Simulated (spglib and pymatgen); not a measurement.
```cif
data_F4Mn2
_chemical_formula_sum 'Mn2 F4'
_space_group_name_H-M_alt 'P42/mnm'
_space_group_IT_number 136
_space_group_name_Hall '-P 4n 2n'
_cell_length_a 4.87306
_cell_length_b 4.87306
_cell_length_c 3.31043
_cell_angle_alpha 90.000
_cell_angle_beta 90.000
_cell_angle_gamma 90.000
loop_
_atom_site_label
_atom_site_type_symbol
_atom_site_symmetry_multiplicity
_atom_site_Wyckoff_symbol
_atom_site_fract_x
_atom_site_fract_y
_atom_site_fract_z
_atom_site_occupancy
Mn1 Mn 2 a 0.00000 0.00000 0.00000 1
F1 F 4 f 0.30483 0.30483 0.00000 1
```

### Question
Which lines does a powder of this crystal give with Cu Kα radiation (λ = 1.54184 Å)?

### Answer
Simulated powder pattern, Cu Kα, λ = 1.54184 Å (kinematic, ideal powder, no thermal factors, no anomalous dispersion; the 30 strongest lines at most, above 1 %, up to 2θ = 90°):

| 2θ (°) | d (Å) | I/Imax (%) | hkl |
|---|---|---|---|
| 25.86 | 3.446 | 100 | (110) |
| 32.70 | 2.738 | 52 | (101) |
| 36.89 | 2.437 | 6.7 | (200) |
| 37.68 | 2.387 | 23 | (111) |
| 41.43 | 2.179 | 7.7 | (210) |
| 50.11 | 1.820 | 69 | (211) |
| 53.16 | 1.723 | 20 | (220) |
| 55.52 | 1.655 | 12 | (002) |
| 60.04 | 1.541 | 9.2 | (310) |
| 62.22 | 1.492 | 14 | (112) |
| 63.83 | 1.458 | 26 | (301) |
| 66.98 | 1.397 | 1.6 | (311) |
| 68.54 | 1.369 | 2.6 | (202) |
| 71.59 | 1.318 | 1.9 | (212) |
| 76.06 | 1.251 | 4.8 | (321) |
| 78.51 | 1.218 | 3.5 | (400) |
| 80.46 | 1.194 | 9.6 | (222) |
| 81.43 | 1.182 | 1.4 | (410) |
| 84.32 | 1.149 | 4.7 | (330) |
| 86.24 | 1.128 | 6.3 | (312) |
| 87.67 | 1.113 | 8.0 | (411) |

The structure is the DFT-relaxed one (GGA, GGA+U or r2SCAN) of Materials Project entry mp-560902. (spglib and pymatgen; tolerance 0.01 Å.)
